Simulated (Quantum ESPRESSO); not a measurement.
```cif
data_O4Sr2
_chemical_formula_sum 'O4 Sr2'
_space_group_name_H-M_alt 'I4/mmm'
_space_group_IT_number 139
_space_group_name_Hall '-I 4 2'
_cell_length_a 3.40626
_cell_length_b 3.40626
_cell_length_c 6.41520
_cell_angle_alpha 90.000
_cell_angle_beta 90.000
_cell_angle_gamma 90.000
loop_
_atom_site_label
_atom_site_type_symbol
_atom_site_symmetry_multiplicity
_atom_site_Wyckoff_symbol
_atom_site_fract_x
_atom_site_fract_y
_atom_site_fract_z
_atom_site_occupancy
O1 O 4 e 0.00000 0.00000 0.38572 1
Sr1 Sr 2 a 0.00000 0.00000 0.00000 1
```
(The calculation used a cell of 3 atoms; values per cell refer to that cell.)

The PBEsol cell relaxed from Materials Project entry mp-2697 was given an isotropic strain of -3 % on all lattice vectors, and the atoms were relaxed again.

Problem. What does PBEsol (Quantum ESPRESSO, PseudoDojo norm-conserving, 84 Ry, scalar-relativistic) give for the electronic structure near the Fermi level?

Solution. The PBEsol gap is direct, 2.69 eV at Z.
